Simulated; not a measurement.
## ThSb (CuPt-type structure)

Method: PBEsol, scalar-relativistic; no spin polarisation; PAW, 420 eV, Γ-centred 8×8×8 mesh, 0.05 eV Gaussian smearing. The datasets are the program's generated set soft_2.

```xyz
2
Lattice="2.2303 1.2877 3.6189 -2.2303 1.2877 3.6189 0.0000 -2.5753 3.6189" Properties=species:S:1:pos:R:3 pbc="T T T"
Th    0.0000    0.0000    5.4284
Sb    0.0000    0.0000    0.0000
```

This is a trial structure: such lanthanide and actinide compounds mostly take the rock-salt structure.

The run above is the reference. The same cell was run again with other input settings; several of them aren't fit for production, so the rows show the settings' effect and aren't properties of the material.

```tsv
keys changed	outcome	ΔE (meV/atom)	P (GPa)	gap on the mesh (eV)	cell moment (μB)	largest force component (eV/Å)	SCF iterations	rough core-seconds	new warnings
none (reference)	converged	0.0	0.0	metal	–	0.000	–	–	–
kpoints.mp_grid.grid: [8, 8, 8] → [6, 6, 6]	converged	-3.9	0.0	metal	–	0.000	6	3	–
scf.occupations.method: "gaussian" → "tetrahedron"; scf.occupations.width: 0.05 → null	converged	-4.0	0.0	metal	–	0.000	6	5	band table not solved further; tetrahedron derivatives may miss energy slope
basis.ecutwfc: 420 → "700 eV"; scf.mixing.algorithm: "broyden"; scf.mixing.beta: 0.2; scf.mixing.ndim: 8	converged	-1.4	0.0	metal	–	0.000	9	9	–
kpoints.mp_grid.shift: [0.5, 0.5, 0.5]	converged	-4.0	0.0	metal	–	0.000	7	4	–
scf.initial_density.chi_scale: 0.1; kpoints.mp_grid.grid: [8, 8, 8] → [4, 4, 4]	converged	-12.5	-0.1	metal	–	0.000	8	1.6	–
kpoints.mp_grid.grid: [8, 8, 8] → [5, 5, 5]	converged	-15.3	-0.2	metal	–	0.000	6	1.6	–
scf.eigensolver.kind: "davidson"; kpoints.mp_grid.shift: [0.5, 0.5, 0.5]	converged	-4.0	0.0	metal	–	0.000	6	6	–
scf.initial_density.chi_scale: 0.1	converged	0.0	0.0	metal	–	0.000	7	4	–
```

ΔE is the energy with the smearing extrapolated to zero. It is left out where the change alters the Hamiltonian or the spin treatment. The varied runs start from atomic densities (corrected by the program's trained start where that serves), with the default search for lower states unless a row changes it.

(1) What happens with these changes: scf.occupations.method: "gaussian" → "fermi_dirac"; scf.occupations.width: 0.05 → 0.005?

Answer:

(1) outcome converged, ΔE (meV/atom) 0.4, P (GPa) 0.0, gap on the mesh (eV) metal, largest force component (eV/Å) 0.000, SCF iterations 6, rough core-seconds 4.

Changing scf.initial_density.chi_scale only steers the path to self-consistency, so the energy stays within 0.5 meV/atom.

Of the reference: Scalar-relativistic only: spin–orbit splittings of the heavy atoms' levels are missing. The cell is a metal with an odd number of electrons, and spin polarisation wasn't tried.
